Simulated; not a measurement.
Input:

Input:
```yaml
crystal:
  lattice:
    - [0.0, 3.2735, 3.2735]
    - [3.2735, 0.0, 3.2735]
    - [3.2735, 3.2735, 0.0]
  atoms:
    - { symbol: Na, position: [0.25, 0.25, 0.25] }
    - { symbol: Na, position: [0.75, 0.75, 0.75] }
    - { symbol: S, position: [0.0, 0.0, 0.0] }
kpoints:
  mp_grid: { grid: [6, 6, 6] }
basis: { xc_grid: 2 }
hamiltonian:
  xc: pbe
  pseudopotentials: { kind: paw }
scf:
  occupations: { method: gaussian, width: 0.05 }
relax:
  f_tol: 0.02
  max_steps: 150
  cell: {}
output: { eigenvalues: true }
```

Output (shortened):

```
Pseudopotential: Na, paw, valence charge 9
Pseudopotential: S, paw, valence charge 6
Functional definition: PBE
Crystal: 3 atoms, lattice volume = 70.156 Å³
Basis set: ecut = 420 eV, 1363 PW (Γ), exchange–correlation on 64×64×64 points (8 copies of the dense FFT grid, shifted against one another)
Bands: 16, of which v1, the nominal top of the filled ones, is band 12 counted from 1 (11 counted from 0)
Symmetry: 48 space group operations
Space group: Fm-3m (ITA 225), of the structure as read, at distance tolerance 4.1e-5 Å
k-points: 16 of 216
SCF iter   1: F=—  HF=-3878.143219 eV  |F-HF|=—  |Δ(HF+E_count)|=         —  Δρ=3.34e-4  dr2=9.80e-5  ethr=1.77e-3  ⟨swp⟩=5.3  Hψ=1222  notcnv=0
preconditioner: auto → none
SCF iter   2: F=—  HF=-3878.142454 eV  |F-HF|=—  |Δ(HF+E_count)|=   7.65e-4  Δρ=6.22e-4  dr2=6.23e-4  ethr=4.08e-7  ⟨swp⟩=3.0  Hψ=616  notcnv=0
SCF iter   3: F=—  HF=-3878.142327 eV  |F-HF|=—  |Δ(HF+E_count)|=   1.27e-4  Δρ=3.27e-4  dr2=1.76e-4  ethr=4.08e-7  ⟨swp⟩=2.0  Hψ=320  notcnv=0
SCF iter   4: F=—  HF=-3878.142295 eV  |F-HF|=—  |Δ(HF+E_count)|=   3.19e-5  Δρ=4.27e-5  dr2=1.47e-6  ethr=4.08e-7  ⟨swp⟩=2.0  Hψ=320  notcnv=0
SCF iter   5: F=—  HF=-3878.142300 eV  |F-HF|=—  |Δ(HF+E_count)|=   4.48e-6  Δρ=9.06e-5  dr2=1.20e-5  ethr=6.14e-9  ⟨swp⟩=3.9  Hψ=496  notcnv=0
SCF iter   6: F=—  HF=-3878.142296 eV  |F-HF|=—  |Δ(HF+E_count)|=   3.44e-6  Δρ=2.69e-5  dr2=1.01e-6  ethr=6.14e-9  ⟨swp⟩=2.0  Hψ=320  notcnv=0
SCF iter   7: F=—  HF=-3878.142296 eV  |F-HF|=—  |Δ(HF+E_count)|=   2.80e-7  Δρ=9.19e-6  dr2=1.21e-7  ethr=4.20e-9  ⟨swp⟩=2.0  Hψ=293  notcnv=0
SCF iter   8: F=-3878.142296 eV  HF=-3878.142296 eV  |F-HF|=3.02e-9  |Δ(HF+E_count)|=   3.48e-8  Δρ=1.64e-6  dr2=3.97e-9  ethr=4.17e-10  ⟨swp⟩=4.0  Hψ=768  notcnv=0
SCF 1 converged in 8 iterations: F = -3878.142296 eV  dr2 = 3.97e-9
relax step   1: F+E_penalty+E_count = -3878.14229587 eV  Δ(F+E_penalty+E_count) = +0.000e0 eV  max|allowed force component| = 6.939e-18 eV/Å  Δτ_max = 0.0000 Å  P = +0.277 GPa  Ω = 70.156 Å³  (8 SCF iters, dr2 threshold 1.00e-7 eV, accepted)
Crystal: 3 atoms, lattice volume = 70.632 Å³
Basis set: ecut = 420 eV, 1411 PW (Γ), exchange–correlation on 64×64×64 points (8 copies of the dense FFT grid, shifted against one another)
iter 1 solved again at ethr=9.31e-8 eV; its pass at ethr=3.10e-3 eV (dr2=2.24e-5 eV) is discarded
SCF iter   1: F=—  HF=-3878.142897 eV  |F-HF|=—  |Δ(HF+E_count)|=         —  Δρ=1.38e-4  dr2=1.76e-5  ethr=9.31e-8  ⟨swp⟩=2.0  Hψ=1458  notcnv=0
preconditioner: auto → none
SCF iter   2: F=—  HF=-3878.142815 eV  |F-HF|=—  |Δ(HF+E_count)|=   8.19e-5  Δρ=5.83e-5  dr2=2.80e-6  ethr=7.33e-8  ⟨swp⟩=2.1  Hψ=412  notcnv=0
SCF iter   3: F=—  HF=-3878.142817 eV  |F-HF|=—  |Δ(HF+E_count)|=   2.63e-6  Δρ=1.93e-5  dr2=4.90e-7  ethr=1.17e-8  ⟨swp⟩=2.0  Hψ=295  notcnv=0
SCF iter   4: F=-3878.142818 eV  HF=-3878.142818 eV  |F-HF|=4.63e-8  |Δ(HF+E_count)|=   4.21e-7  Δρ=8.90e-6  dr2=7.38e-8  ethr=7.98e-10  ⟨swp⟩=5.0  Hψ=1045  notcnv=0
SCF 2 converged in 4 iterations: F = -3878.142818 eV  dr2 = 7.38e-8
relax step   2: F+E_penalty+E_count = -3878.14281770 eV  Δ(F+E_penalty+E_count) = -5.218e-4 eV  max|allowed force component| = 4.510e-17 eV/Å  Δτ_max = 0.0000 Å  P = +0.082 GPa  Ω = 70.632 Å³  energy of the carried Pulay correction = -9.197e-6 eV  (4 SCF …
Crystal: 3 atoms, lattice volume = 70.834 Å³
iter 1 solved again at ethr=1.67e-8 eV; its pass at ethr=3.10e-3 eV (dr2=4.01e-6 eV) is discarded
SCF iter   1: F=—  HF=-3878.142951 eV  |F-HF|=—  |Δ(HF+E_count)|=         —  Δρ=5.89e-5  dr2=3.09e-6  ethr=1.67e-8  ⟨swp⟩=2.0  Hψ=1460  notcnv=0
preconditioner: auto → none
SCF iter   2: F=—  HF=-3878.142866 eV  |F-HF|=—  |Δ(HF+E_count)|=   8.50e-5  Δρ=2.54e-5  dr2=5.74e-7  ethr=1.29e-8  ⟨swp⟩=2.0  Hψ=416  notcnv=0
SCF iter   3: F=—  HF=-3878.142867 eV  |F-HF|=—  |Δ(HF+E_count)|=   6.14e-7  Δρ=7.00e-6  dr2=7.18e-8  ethr=2.39e-9  ⟨swp⟩=2.1  Hψ=300  notcnv=0
SCF iter   4: F=—  HF=-3878.142867 eV  |F-HF|=—  |Δ(HF+E_count)|=   7.83e-8  Δρ=4.22e-6  dr2=1.90e-8  ethr=7.03e-11  ⟨swp⟩=5.8  Hψ=1062  notcnv=0
SCF iter   5: F=-3878.142867 eV  HF=-3878.142867 eV  |F-HF|=4.80e-10  |Δ(HF+E_count)|=   4.76e-9  Δρ=6.68e-7  dr2=2.37e-10  ethr=7.03e-11  ⟨swp⟩=4.0  Hψ=768  notcnv=0
SCF 3 converged in 5 iterations: F = -3878.142867 eV  dr2 = 2.37e-10
relax step   3: F+E_penalty+E_count = -3878.14286680 eV  Δ(F+E_penalty+E_count) = -4.910e-5 eV  max|allowed force component| = 3.971e-17 eV/Å  Δτ_max = 0.0000 Å  P = +0.002 GPa  Ω = 70.834 Å³  energy of the carried Pulay correction = -1.310e-5 eV  (5 SCF …
Crystal: 3 atoms, lattice volume = 70.834 Å³
iter 1 solved again at ethr=3.14e-6 eV; its pass at ethr=3.10e-3 eV (dr2=7.53e-4 eV) is discarded
SCF iter   1: F=—  HF=-3878.141364 eV  |F-HF|=—  |Δ(HF+E_count)|=         —  Δρ=1.99e-4  dr2=1.35e-6  ethr=3.14e-6  ⟨swp⟩=2.3  Hψ=1783  notcnv=0
preconditioner: auto → none
SCF iter   2: F=—  HF=-3878.142494 eV  |F-HF|=—  |Δ(HF+E_count)|=   1.13e-3  Δρ=1.01e-4  dr2=6.56e-7  ethr=5.60e-9  ⟨swp⟩=2.1  Hψ=422  notcnv=0
SCF iter   3: F=—  HF=-3878.142697 eV  |F-HF|=—  |Δ(HF+E_count)|=   2.03e-4  Δρ=6.84e-5  dr2=1.22e-7  ethr=2.73e-9  ⟨swp⟩=2.0  Hψ=320  notcnv=0
SCF iter   4: F=—  HF=-3878.142874 eV  |F-HF|=—  |Δ(HF+E_count)|=   1.78e-4  Δρ=8.82e-6  dr2=3.66e-9  ethr=5.09e-10  ⟨swp⟩=3.0  Hψ=441  notcnv=0
SCF iter   5: F=—  HF=-3878.142877 eV  |F-HF|=—  |Δ(HF+E_count)|=   2.88e-6  Δρ=8.49e-7  dr2=3.05e-10  ethr=1.52e-11  ⟨swp⟩=2.1  Hψ=419  notcnv=0
SCF iter   6: F=—  HF=-3878.142877 eV  |F-HF|=—  |Δ(HF+E_count)|=   3.06e-9  Δρ=2.02e-7  dr2=7.41e-11  ethr=1.27e-12  ⟨swp⟩=2.0  Hψ=425  notcnv=0
SCF iter   7: F=-3878.142877 eV  HF=-3878.142877 eV  |F-HF|=1.82e-12  |Δ(HF+E_count)|=  1.16e-10  Δρ=4.66e-8  dr2=4.24e-12  ethr=1.00e-12  ⟨swp⟩=5.9  Hψ=984  notcnv=0
SCF 4 converged in 7 iterations: F = -3878.142877 eV  dr2 = 4.24e-12
relax step   4: F+E_penalty+E_count = -3878.14287720 eV  Δ(F+E_penalty+E_count) = -1.039e-5 eV  max|allowed force component| = 4.934e-17 eV/Å  Δτ_max = 0.0000 Å  P = +0.001 GPa  Ω = 70.834 Å³  stress off target by 1.23e-3 GPa  SCF on the basis re-selected at …
basis re-selected at this cell: Δ(F+E_penalty+E_count) = -1.039e-5 eV, ΔP =  0.000 GPa vs the last step
the relaxation is at rest under the 48 symmetry operations that the run kept from its start: a minimum is not shown …
SCF converged after 7 iterations
Free energy (F): -3878.142877 eV
Harris-Foulkes:  -3878.142877 eV  (|F-HF|=1.82e-12)
Internal energy: -3878.142877 eV  (E = F + TS)
E sigma→0 (E₀):  -3878.142877 eV
Fermi energy:    3.183591 eV
--- Per-component energies (eV) ---
  E_band       = -444.980597
  E_kinetic    = 349.373546
  E_local      = -2830.156267  (includes V_loc(G=0)·N_el)
  E_nonlocal   = 258.658511
  E_hartree    = 1025.405451
  E_xc         = -176.368734
  E_vxc        = -189.291320  (∫ρ·V_xc dr)
  E_paw        = -1126.526687  (= ΣΔE_a)
  E_vpaw       = -84.375954  (= ΣTr[D̂ρ^β])
  E_aug_tail   = -0.000048  (compensation charges beyond the density's cutoff)
  E_ewald      = -1378.528650
  E_smearing   =  0.000000  (= −TS)
  E_closure    = 0.000000  (closes the sum)
  Σ components = -3878.142877   (vs F -3878.142877, Δ=0.00e0)
  [band-id]    e_kinetic+e_local+e_nonlocal+2·e_hartree+e_vxc+e_vpaw+e_augmentation_tail = -444.980629   (vs E_band -444.980597, Δ=-3.22e-5)
--- Forces (eV/Å), atoms counted from 1 ---
  atom   1  Na     0.00000000     0.00000000     0.00000000
  atom   2  Na     0.00000000     0.00000000     0.00000000
  atom   3  S      0.00000000     0.00000000     0.00000000
  max |Σ_I F_I| component: 6.94e-18 eV/Å
--- Stress (GPa, compression-positive) ---
        0.001234       0.000000       0.000000
        0.000000       0.001234       0.000000
        0.000000       0.000000       0.001234
  P = ⅓ Tr σ = 0.0012 GPa (0.012 kbar)
--- Band table (eV; the first three rows and the last of 16) ---
  k-point 0: bands = ["-48.3692", "-48.3581", "-20.3129", "-20.3129", "-20.3129", "-20.2614", "-20.2614", "-20.2614", "-8.1621", "1.9595", "1.9595", "1.9595", "4.4065", "9.6396", "9.6396", "9.6396"]
  k-point 1: bands = ["-48.3685", "-48.3589", "-20.3106", "-20.3096", "-20.3096", "-20.2666", "-20.2651", "-20.2651", "-8.1055", "1.3840", "1.9251", "1.9251", "5.1621", "9.2681", "9.7408", "9.7408"]
  k-point 2: bands = ["-48.3664", "-48.3609", "-20.3040", "-20.3007", "-20.3007", "-20.2789", "-20.2749", "-20.2749", "-7.9884", "0.6338", "1.8593", "1.8593", "6.2528", "8.6553", "9.3136", "9.3136"]
  k-point 15: bands = ["-48.3645", "-48.3627", "-20.3345", "-20.3263", "-20.3063", "-20.2718", "-20.2530", "-20.2499", "-7.8534", "0.7232", "1.2138", "1.4151", "6.4429", "8.5207", "9.7037", "9.7270"]
--- Relaxed structure (3 steps of the walk, 3 accepted, 1 SCFs on fresh bases) ---
  F+E_penalty+E_count = -3878.14287720 eV   max|allowed force component| = 4.934e-17 eV/Å   (the final SCF, on the basis selected at the relaxed cell)
  cell:  # Å, volume = 70.8340 Å³
    - [0.0, 3.284005636560601, 3.284005636560601]
    - [3.284005636560601, 0.0, 3.284005636560601]
    - [3.284005636560601, 3.284005636560601, 0.0]
  atoms:
    - { symbol: Na, position: [0.25, 0.25, 0.25] }
    - { symbol: Na, position: [0.75, 0.75, 0.75] }
    - { symbol: S, position: [0.0, 0.0, 0.0] }
```

Cost: around 5 core-seconds (rough) on shared cores.

The PBE relaxation kept the symmetry of its start.

Potentials: the later of the program's two PAW sets.

The program is a plane-wave DFT code.
